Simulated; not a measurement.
TaS2 (CdI2 type)

```
TaS2
1.0
    3.36644     0.00000     0.00000
   -1.68322     2.91543     0.00000
    0.00000     0.00000     5.95434
Ta S
1 2
Direct
  0.00000   0.00000   0.00000
  0.33333   0.66667   0.25511
  0.66667   0.33333   0.74489
```

The slice is a (1 -1 0 0) plane (indices of the conventional cell) through the point (0.000, 0.000, 0.000) (fractional), spanned by u = [110] and v = [001] in vectors of this cell: u (3.37 Å) and v (5.95 Å, at 90° to u). It covers one period; positions are fractions (u, v).

These are r2SCAN+rVV10 (plane waves to 500 eV, PAW, scalar-relativistic) values and carry that method's errors. k mesh 16×16×8. Near the nuclei the fields are pseudised (PAW); where an atom keeps semicore shells as valence, they peak there. Spin-orbit coupling is left out, though Ta is heavy. TaS2 is run without spin polarisation. TaS2 was relaxed with its symmetry unable to fall.

Problem. Sketch the electrostatic potential energy of an electron, from the cell's mean on this plane as a map.

Solution. 
```
|xxxxxxxxxx  ::--::  xxxxxxxx|
|xxxxxxxx    ::==::    xxxxxx|
|xxxxxx    ..------..    xxxx|
|xx        ..........        |
|      ::::..      ..::::    |
|====++++--..  xx  ..--++++==|
|######**++::  xx  ::++**####|
|%%%%%%##**==::..::==**##%%%%|
|@@@@@@%%##**++++++**##%%@@@@|
|@@@@@@@@%%%%######%%%%@@@@@@|
|@@@@@@@@@@@@%%%%%%@@@@@@@@@@|
|@@@@@@@@@@@@@@@@@@@@@@@@@@@@|
|@@@@@@@@@@@@%%%%%%@@@@@@@@@@|
|@@@@@@@@%%%%######%%%%@@@@@@|
|@@@@@@%%##**++++++**##%%@@@@|
|%%%%%%##**==::..::==**##%%%%|
|######**++::  xx  ::++**####|
|====++++--..  xx  ..--++++==|
|      ::::..      ..::::    |
|xx        ..........        |
|xxxxxx    ..------..    xxxx|
|xxxxxxxx    ::==::    xxxxxx|
|xxxxxxxxxx  ::--::  xxxxxxxx|
|xxxxxxxxxx  ..--..  xxxxxxxx|
```
Scale: ten equal steps from 2.00 (start of ' ') to 10.28 (end of '@'), in the order ' .:-=+*#%@'. Values: electrostatic potential energy of an electron, from the cell's mean, in eV. The map has 14 points along u (two characters each, u = 0 at the left) and 24 along v (v = 0 in the bottom row). Points within 1 Å of a nucleus are blanked (x), as the pseudised field means little there. Values under 2 eV are set to 2. The zero, the cell's mean, hangs on the PAW cores.
